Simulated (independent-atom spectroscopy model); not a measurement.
# X-ray reflectivity of NiO / SrTiO₃

Simulated: specular X-ray reflectivity by Parratt recursion with Névot-Croce roughness and Henke factors; no beam divergence or background; θ is the grazing angle of incidence, not 2θ. Photon energy 8047.8 eV; layers from the top.

```
 layer  density (g/cm³)  thickness (nm)  roughness of its top (nm)
   NiO             5.75            2.67                       0.69
SrTiO₃             5.12       substrate                       0.53
```

(θ (°), log₁₀ R): (0.100, -0.01), (0.150, -0.01), (0.200, -0.02), (0.250, -0.03), (0.300, -0.10), (0.350, -0.79), (0.400, -1.22), (0.450, -1.52), (0.500, -1.77), (0.550, -1.99), (0.600, -2.18), (0.650, -2.36), (0.700, -2.53), (0.750, -2.69), (0.800, -2.84), (0.850, -2.99), (0.900, -3.14), (0.950, -3.28), (1.000, -3.43), (1.050, -3.57), (1.100, -3.71), (1.150, -3.86), (1.200, -4.00), (1.250, -4.15), (1.300, -4.29), (1.350, -4.44), (1.400, -4.58), (1.450, -4.72), (1.500, -4.86), (1.550, -4.99), (1.600, -5.12), (1.650, -5.25), (1.700, -5.37), (1.750, -5.48), (1.800, -5.58), (1.850, -5.69), (1.900, -5.79), (1.950, -5.88), (2.000, -5.98), (2.050, -6.08)

The reflectivity stays below one half from 0.35° on. Away from its ends the grid shows no minima deeper than 0.02 in log₁₀ R, and log₁₀ R is -6.1 at 2.05°.
